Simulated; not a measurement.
B in space group Pm-3m (No. 221; B on 6f) under volume change, plane-wave PAW PBEsol, atoms relaxed in a fixed cubic cell at each volume.

```tsv
V (Å³/atom)	E − E(relaxed) (meV/atom)	P (GPa)
10.795	44.1	14.16
11.151	18.7	8.80
11.507	(withheld)	(withheld)
11.862	0.0	0.00
12.218	4.1	-3.60
12.574	(withheld)	(withheld)
12.930	33.8	-9.53
```

**Question.** Some entries are withheld; supply them.

**Answer.** 
- 11.507, E − E(relaxed) (meV/atom): 4.5
- 11.507, P (GPa): 4.11
- 12.574, E − E(relaxed) (meV/atom): 15.7
- 12.574, P (GPa): -6.76

**Question.** What does a third-order Birch–Murnaghan fit give for V₀, B₀ and B′?

**Answer.** V₀ = 11.86 Å³/atom, B₀ = 128 GPa, B′ = 3.4.

The start of the workflow was typed in or built on a structure type; neither database checked (COD, Materials Project) lists it. It is not the phase usual at ambient conditions (space group No. 166). The PBEsol relaxation kept the symmetry of its start; whether a distortion lowers the energy is not shown.

Potentials: the earlier of the program's two PAW sets. The files were generated under PBE; for other functionals the program regenerates the frozen cores, and for LDA and PBEsol the local potential too.
